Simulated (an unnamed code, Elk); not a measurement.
Core-level binding energy of Ge in BaAlGe

```
Ba Al Ge
1.0
     4.35262    0.00000    0.00000
    -2.17631    3.76948    0.00000
     0.00000    0.00000    5.22777
Ba Al Ge
1 1 1
Direct
  0.00000 0.00000 0.00000
  0.66667 0.33333 0.50000
  0.33333 0.66667 0.50000
```

The cell is Materials Project entry mp-13272, used as a structure alone.

Level of theory: DFT with PBE, scalar-relativistic, in Elk 11.2.3 (with local patches); a Γ-centred 7×7×5 k mesh, Fermi–Dirac smearing of 0.082 eV, R·Kmax = 7, lmax = 8, sphere radii Ba 2.74, Al 2.15, Ge 2.35 bohr, no spin polarisation. all-electron APW+lo with Dirac cores.

Spin–orbit coupling is left out of the bands (the Dirac cores keep it), which matters for the heavy atoms. Elk's basis wasn't converged run by run.

Part or all of an electron is taken from a core state of atom 3 (Ge) and put into the lowest empty bands, so the cell stays neutral. The hole repeats at 4.4 Å and is shared by both spins, which makes its energy higher than that of a spin-polarised hole, most of all for deep s shells.

```json
{"hole": "0.50 in 1s", "ground-state level below the Fermi level (eV)": "10952.63", "ΔE per electron (eV)": "11048.43", "level below the new Fermi level (eV)": "11144.09", "valence charge drawn into the sphere (e)": "0.437"}
{"hole": "1.00 in 1s", "ground-state level below the Fermi level (eV)": "10952.63", "ΔE per electron (eV)": "11143.47", "level below the new Fermi level (eV)": "11332.41", "valence charge drawn into the sphere (e)": "?"}
```

**Question.** What belongs in the row "1.00 in 1s", column "valence charge drawn into the sphere (e)"?

**Answer.** 0.910.

**Question.** Which two entries should agree by Slater's transition-state argument, and do they?

**Answer.** The level at half a hole and the energy of the whole hole: 11144.09 against 11143.47 eV, a difference of 0.62 eV. The whole hole costs 190.8 eV more than the depth of the ground-state level.

**Question.** What does the unnamed code give on PAW files with a hole dataset, in the same cell and mesh (cutoff 420 eV, files made under PBE, valence without spin)?

**Answer.** 3d 28.91 eV, 2s 1388.57 eV, 2p 1222.21 eV, 1s 11110.14 eV. For p, d and f shells these are weighted means of the spin–orbit lines, which lie above the line of higher j. 

**Question.** Replace the atom by As (the equivalent core). How alike is the screening?

**Answer.** The sphere gains 0.927 e over the ground state, against 0.910 e of valence charge with the whole hole.

The p density of states in the atom's sphere (states/eV, from each run's Fermi level), which dipole absorption from the hole's shell reaches:

```csv
E (eV),ground state,whole hole,Z+1
-1.0,0.192,0.023,0.025
-0.5,0.035,0.141,0.146
0.0,0.091,0.141,0.142
0.5,0.085,0.176,0.174
1.0,0.112,0.119,0.116
1.5,0.140,0.100,0.096
2.0,0.090,0.117,0.117
2.5,0.106,0.143,0.147
3.0,0.128,0.164,0.165
3.5,0.120,0.206,0.207
4.0,0.163,0.190,0.190
4.5,0.174,0.214,0.214
5.0,0.203,0.265,0.266
5.5,0.201,0.207,0.214
6.0,0.210,0.161,0.162
6.5,0.187,0.189,0.185
7.0,0.158,0.184,0.186
7.5,0.207,0.173,0.175
8.0,0.295,0.162,0.164
8.5,0.246,0.083,0.085
9.0,0.137,0.063,0.062
9.5,0.075,0.119,0.116
```

Wall times with 3 atoms in the input: unnamed code (2 runs), 14 to 29 s each. They ran on one thread of Arm Neoverse V1. The times give a sense of scale. The hosts were shared, so the times are rough. The unnamed code was a development build.
